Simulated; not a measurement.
Input file for the program:

Input:
```yaml
crystal:
  lattice:
    - [6.2863664711, 0.0, 0.0]
    - [0.0, 3.4388985803, 0.0]
    - [-0.835183599, 0.0, 13.3524880796]
  atoms:
    - { symbol: Te, position: [0.5583152814, 0.75, 0.3474494578] }
    - { symbol: Te, position: [0.4416847186, 0.25, 0.6525505422] }
    - { symbol: Te, position: [0.5860500712, 0.25, 0.1047460652] }
    - { symbol: Te, position: [0.4139499288, 0.75, 0.8952539348] }
    - { symbol: Te, position: [0.0936135828, 0.75, 0.1529634131] }
    - { symbol: Te, position: [0.9063864172, 0.25, 0.8470365869] }
    - { symbol: Mo, position: [0.3203968923, 0.75, 0.506777736] }
    - { symbol: Mo, position: [0.6796031077, 0.25, 0.493222264] }
    - { symbol: Te, position: [0.0563709473, 0.25, 0.3949061029] }
    - { symbol: Te, position: [0.9436290527, 0.75, 0.6050938971] }
    - { symbol: Mo, position: [0.1815849833, 0.25, 0.0078748428] }
    - { symbol: Mo, position: [0.8184150167, 0.75, 0.9921251572] }
kpoints:
  mp_grid: { grid: [7, 12, 3] }
  band_path:
    path:
      - [[0.0, 0.0, 0.0], [0.0, 0.5, 0.0], [0.0, 0.5, 0.5], [0.0, 0.0, 0.5], [0.0, 0.0, 0.0], [-0.5, 0.0, 0.5], [-0.5, 0.5, 0.5], [0.0, 0.5, 0.0], [-0.5, 0.5, 0.0], [-0.5, 0.0, 0.0], [0.0, 0.0, 0.0]]  # Γ-Z-D-B-Γ-A-E-Z-C_2-Y_2-Γ
    npoints: 11
basis: { xc_grid: 2 }
hamiltonian:
  xc: lda
  pseudopotentials: { kind: paw }
scf:
  n_extra_bands: 24
  convergence: { dr2_threshold: 0.0000000001 }
  occupations: { method: gaussian, width: 0.05 }
checkpoint: { write: metal.run }
output:
  forces: true
  stress: true
  eigenvalues: true
  cutoff_correction: 700 eV
  dos:
    e_range: [-15.0, 12.0]
    de: 0.05
    nscf_kmesh: { grid: [10, 18, 5] }
    projected: { site_lists: { cell: [Mo, Te] } }
```

Output (shortened):

```
Pseudopotential: Te, paw, valence charge 16
Pseudopotential: Mo, paw, valence charge 14
Functional definition: SPW92
Crystal: 12 atoms, lattice volume = 288.656 Å³
Basis set: ecut = 420 eV, 5639 PW (Γ), exchange–correlation on 90×48×180 points (8 copies of the dense FFT grid, shifted against one another)
Bands: 116, of which v1, the nominal top of the filled ones, is band 92 counted from 1 (91 counted from 0)
Symmetry: 4 space group operations
Space group: P21/m (ITA 11), of the structure as read, at distance tolerance 6.6e-5 Å
k-points: 77 of 252
SCF iter   1: F=—  HF=-73992.312453 eV  |F-HF|=—  |Δ(HF+E_count)|=         —  Δρ=7.47e-3  dr2=1.38e-1  ethr=1.77e-3  ⟨swp⟩=6.0  Hψ=33242  notcnv=0  defer=307
preconditioner: auto → LDOS
SCF iter   2: F=—  HF=-73992.313455 eV  |F-HF|=—  |Δ(HF+E_count)|=   1.00e-3  Δρ=4.37e-3  dr2=1.64e-1  ethr=7.47e-5  ⟨swp⟩=3.0  Hψ=17489  notcnv=0  defer=1278
SCF iter   3: F=—  HF=-73992.297429 eV  |F-HF|=—  |Δ(HF+E_count)|=   1.60e-2  Δρ=1.99e-3  dr2=3.66e-2  ethr=7.47e-5  ⟨swp⟩=2.0  Hψ=10361  notcnv=0  defer=1278
SCF iter   4: F=—  HF=-73992.293180 eV  |F-HF|=—  |Δ(HF+E_count)|=   4.25e-3  Δρ=4.53e-4  dr2=1.27e-3  ethr=1.99e-5  ⟨swp⟩=2.0  Hψ=9441  notcnv=0  defer=1278
SCF iter   5: F=—  HF=-73992.292970 eV  |F-HF|=—  |Δ(HF+E_count)|=   2.10e-4  Δρ=6.56e-5  dr2=3.70e-5  ethr=6.89e-7  ⟨swp⟩=2.0  Hψ=9836  notcnv=0  defer=1278
SCF iter   6: F=—  HF=-73992.292960 eV  |F-HF|=—  |Δ(HF+E_count)|=   1.03e-5  Δρ=1.77e-5  dr2=1.88e-6  ethr=2.01e-8  ⟨swp⟩=2.4  Hψ=12662  notcnv=0  defer=1278
SCF iter   7: F=—  HF=-73992.292963 eV  |F-HF|=—  |Δ(HF+E_count)|=   3.57e-6  Δρ=5.61e-6  dr2=1.07e-7  ethr=1.02e-9  ⟨swp⟩=2.0  Hψ=15341  notcnv=0  defer=1013
SCF iter   8: F=—  HF=-73992.292963 eV  |F-HF|=—  |Δ(HF+E_count)|=   1.17e-8  Δρ=1.72e-6  dr2=5.49e-9  ethr=5.81e-11  ⟨swp⟩=2.0  Hψ=12057  notcnv=0  defer=1013
SCF iter  10: F=-73992.292963 eV  HF=-73992.292963 eV  |F-HF|=4.37e-11  |Δ(HF+E_count)|=  5.82e-11  Δρ=1.34e-7  dr2=6.67e-11  ethr=1.00e-12  ⟨swp⟩=12.3  Hψ=45020  notcnv=0
SCF 1 converged in 10 iterations: F = -73992.292963 eV  dr2 = 6.67e-11
NSCF: frozen V_eff on 111 k-points
NSCF: frozen V_eff on 260 k-points
SCF converged after 10 iterations
Free energy (F): -73992.292963 eV
Harris-Foulkes:  -73992.292963 eV  (|F-HF|=4.37e-11)
Internal energy: -73992.288498 eV  (E = F + TS)
E sigma→0 (E₀):  -73992.290731 eV
Entropy (-TS):   -0.004465 eV (-0.372 meV/atom)
Estimated correction to a cutoff of 700 eV: -0.014447 eV
Fermi energy:    13.183999 eV
--- Per-component energies (eV) ---
  E_band       = -2219.415383
  E_kinetic    = 3238.031022
  E_local      = -14327.190567  (includes V_loc(G=0)·N_el)
  E_nonlocal   = -1841.459943
  E_hartree    = 8065.586225
  E_xc         = -1728.589211
  E_vxc        = -1764.191259  (∫ρ·V_xc dr)
  E_paw        = -48442.142273  (= ΣΔE_a)
  E_vpaw       = -3655.775710  (= ΣTr[D̂ρ^β])
  E_aug_tail   = -0.001429  (compensation charges beyond the density's cutoff)
  E_ewald      = -18963.842877
  E_core_change = 7.320554  (= ΣΔE_core)
  E_smearing   = -0.004465  (= −TS)
  E_closure    = 0.000000  (closes the sum)
  Σ components = -73992.292963   (vs F -73992.292963, Δ=0.00e0)
  [band-id]    e_kinetic+e_local+e_nonlocal+2·e_hartree+e_vxc+e_vpaw+e_augmentation_tail = -2219.415436   (vs E_band -2219.415383, Δ=-5.33e-5)
--- Forces (eV/Å), atoms counted from 1 ---
  atom   1  Te     0.00008905     0.00000000    -0.00006765
  atom   2  Te    -0.00008905     0.00000000     0.00006765
  atom   3  Te    -0.00005116     0.00000000    -0.00036924
  atom   4  Te     0.00005116     0.00000000     0.00036924
  atom   5  Te     0.00040879     0.00000000     0.00011904
  atom   6  Te    -0.00040879     0.00000000    -0.00011904
  atom   7  Mo    -0.00018938     0.00000000     0.00011765
  atom   8  Mo     0.00018938     0.00000000    -0.00011765
  atom   9  Te     0.00005205     0.00000000     0.00027830
  atom  10  Te    -0.00005205     0.00000000    -0.00027830
  atom  11  Mo     0.00033511     0.00000000     0.00039132
  atom  12  Mo    -0.00033511     0.00000000    -0.00039132
  max |Σ_I F_I| component: 1.08e-19 eV/Å
--- Stress (GPa, compression-positive) ---
       -0.001794       0.000000      -0.000645
        0.000000       0.000993       0.000000
       -0.000645       0.000000      -0.000440
  P = ⅓ Tr σ = -0.0004 GPa (-0.004 kbar)
--- Band table (eV; the first three rows and the last of 77) ---
  k-point 0: bands = ["-47.8037", "-47.7798", "-47.7342", "-47.7109", "-23.8698", "-23.8598", "-23.8549", "-23.8531", "-23.8372", "-23.8270", "-23.8263", "-23.8206", "-23.8206", "-23.8192", "-23.8182", "-23.8048", "-23.8003", "-23.7982", "-23.7952", …
  k-point 1: bands = ["-47.8037", "-47.7798", "-47.7342", "-47.7109", "-23.8698", "-23.8598", "-23.8549", "-23.8531", "-23.8372", "-23.8270", "-23.8263", "-23.8208", "-23.8205", "-23.8192", "-23.8182", "-23.8048", "-23.8003", "-23.7982", "-23.7952", …
  k-point 2: bands = ["-47.8021", "-47.7782", "-47.7349", "-47.7116", "-23.8686", "-23.8583", "-23.8556", "-23.8530", "-23.8360", "-23.8266", "-23.8253", "-23.8214", "-23.8214", "-23.8192", "-23.8178", "-23.8042", "-23.7994", "-23.7989", "-23.7949", …
  k-point 76: bands = ["-47.7623", "-47.7623", "-47.7387", "-47.7387", "-23.8723", "-23.8723", "-23.8382", "-23.8382", "-23.8356", "-23.8356", "-23.8324", "-23.8324", "-23.8092", "-23.8092", "-23.8035", "-23.8035", "-23.8016", "-23.8016", "-23.7995", …
```

Cost: around 10 core-minutes (rough) on shared cores.

Space group P2_1/m. The workflow started from an entry of the Crystallography Open Database (COD), which files this formula under 2 space groups. It is not the phase usual at ambient conditions (space group No. 194). Symmetry was held in the LDA relaxation; whether a distortion lowers the energy is not shown. No spin polarisation was allowed. A crystal of weakly bound layers computed without a dispersion correction: the cell and the soft elastic constants depend strongly on that. Scalar-relativistic: spin–orbit coupling is off unless named, which matters more the heavier the elements.

Potentials: the later of the program's two PAW sets.

The program is a plane-wave DFT code.
